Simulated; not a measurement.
Relaxed-ion elastic tensor of Ta2SiN in space group P6_3/mmc (No. 194; Si on 2d, Ta on 4f, N on 2a) in GPa (Voigt order), the unnamed program at the PBEsol level (PAW); density 12.59 g/cm³, 13.33 Å³ per atom.

|  | 1 | 2 | 3 | 4 | 5 | 6 |
|---|---|---|---|---|---|---|
| 1 | 292 | 199 | 214 | 0.0 | 0.0 | 0.0 |
| 2 | 199 | 292 | 214 | 0.0 | 0.0 | 0.0 |
| 3 | 214 | 214 | 362 | 0.0 | 0.0 | 0.0 |
| 4 | 0.0 | 0.0 | 0.0 | 185 | 0.0 | 0.0 |
| 5 | 0.0 | 0.0 | 0.0 | 0.0 | 185 | 0.0 |
| 6 | 0.0 | 0.0 | 0.0 | 0.0 | 0.0 | 46.9 |

Is the crystal mechanically stable?

Yes: the smallest eigenvalue of C is 46.9 GPa.

Work out the Voigt, Reuss and Hill averages.

K_V = 245, K_R = 240, K_H = 242; G_V = 105, G_R = 70.8, G_H = 87.7 GPa.

Give Young's modulus, Poisson's ratio, Pugh's ratio and the universal anisotropy index.

E = 9KG/(3K + G) = 235 GPa; ν = 0.34; K/G = 2.76 (ductile by the Pugh limit of 1.75); A_U = 5G_V/G_R + K_V/K_R − 6 = 2.41.

Estimate the sound speeds and the Debye temperature.

v_l = √((K + 4G/3)/ρ) = 5340 m/s, v_t = √(G/ρ) = 2640 m/s, mean 2960 m/s; Θ = (h/k)(3n/4πV)^(1/3) v_m = 372 K.

How much does each axis shrink under pressure?

Linear compressibilities β_i = Σ_j S_ij (j = 1 to 3): x 1.7, y 1.7, z 0.72 per TPa.

The start of the workflow was typed in or built on a structure type; neither database checked (COD, Materials Project) lists it. Its standing as an ambient phase is unchecked. The cell was relaxed with PBEsol under the symmetry of its start; its stability against distortions is not shown here. No spin polarisation was allowed. As this level gives no gap, shear constants depend on the k-mesh and smearing (Fermi–Dirac, 0.1 eV here). On the denser mesh and wider smearing of the elastic run this cell carries a stress of 0.4 GPa. Scalar-relativistic: spin–orbit coupling is off unless named, which matters more the heavier the elements.

Potentials: the earlier of the program's two PAW sets. The files were generated under PBE; for other functionals the program regenerates the frozen cores, and for LDA and PBEsol the local potential too.
